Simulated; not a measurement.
Li3ClO in 5 trial structures

Li3ClO was placed in 5 structures, borrowed from other compounds or built from prototypes, and relaxed with PBEsol and then r2SCAN+rVV10, symmetry kept. Energies are static, from a final single point; gaps are the least over its mesh and special points. All cells are spin-unpolarised, without nuclear motion, and some may be hypothetical.

```tsv
start	ends in	volume (Å³/atom)	energy, r2SCAN+rVV10 (meV/atom)	gap, r2SCAN+rVV10 (eV)	shaken (PBEsol)
Cs3BrO type (No. 194)	P6_3/mmc	14.16	177	2.10	not tested
V3AsC type (No. 63)	Cmcm	11.83	65	4.87	not tested
antiperovskite	Pm-3m	11.28	0	5.56	returns (20 atoms)
Ca3SiO type (No. 74)	Pm-3m	11.28	0	5.56	not tested
Ba3NaN type (No. 194)	P6_3/mmc	14.16	177	2.10	not tested
```
Energies count from the lowest cell; the last column tells what a randomly displaced small cell does when relaxed without symmetry, which tests only the distortions that fit it.

Of the symmetric cells the lowest is the one started from antiperovskite, which ends in Pm-3m (No. 221), 65 meV an atom below the next (V3AsC type (No. 63)). Other structures, not tried here, could lie lower.

The start from Ca3SiO type (No. 74) relaxes into the same structure as antiperovskite. The start from Ba3NaN type (No. 194) relaxes into the same structure as Cs3BrO type (No. 194).

The cells in order of energy (the first three):
- antiperovskite: Pm-3m, 11.28 Å³ an atom. Cl has 12 Li at 2.71 Å; O has 6 Li at 1.92 Å; Li has 2 O at 1.92 Å and 4 Cl at 2.71 Å.
- V3AsC type (No. 63): Cmcm, 11.83 Å³ an atom. Around Li lie 2 O at 1.97 Å and 1 Cl at 2.47 Å; around Li lie 2 O at 1.88 Å and 2 Cl at 2.46 Å; around Cl lie 4 Li at 2.46–2.47 Å; around O lie 6 Li at 1.88–1.97 Å.
- Cs3BrO type (No. 194): P6_3/mmc, 14.16 Å³ an atom. Around Li lie 2 O at 1.84 Å and 2 Cl at 2.80 Å; around Cl lie 6 Li at 2.80 Å; around O lie 6 Li at 1.84 Å.

The lowest symmetric cell:
```xyz
5
Lattice="3.8352 0.0000 0.0000 0.0000 3.8352 0.0000 0.0000 0.0000 3.8352" Properties=species:S:1:pos:R:3 pbc="T T T"
Cl    0.0000    0.0000    0.0000
O     1.9176    1.9176    1.9176
Li    1.9176    1.9176    0.0000
Li    1.9176    0.0000    1.9176
Li    0.0000    1.9176    1.9176
```

Wall time of the runs: r2SCAN+rVV10 single point (5 runs, 5 to 10 atoms), 3.4 to 17 s each on 2 to 4 threads; PBEsol relaxation (6 runs, 5 to 20 atoms), 4.8 to 33 s each on 2 to 4 threads, plus one NVIDIA H100 GPU for one of the runs; r2SCAN+rVV10 relaxation (5 runs, 5 to 10 atoms), 8.2 to 45 s each on 2 to 4 threads. They ran on 2 to 4 threads of various AMD EPYC and Arm Neoverse processors, plus one NVIDIA H100 GPU for one of the runs. Launch command of the longest: `dft run input.yaml --threads 4 --pin off --max-ram 4608MiB --backend cpu --events-out ev --progress --plain --runs-dir out`. This isn't a like-for-like benchmark. The hosts were shared, so the times are rough. The program was a development build.
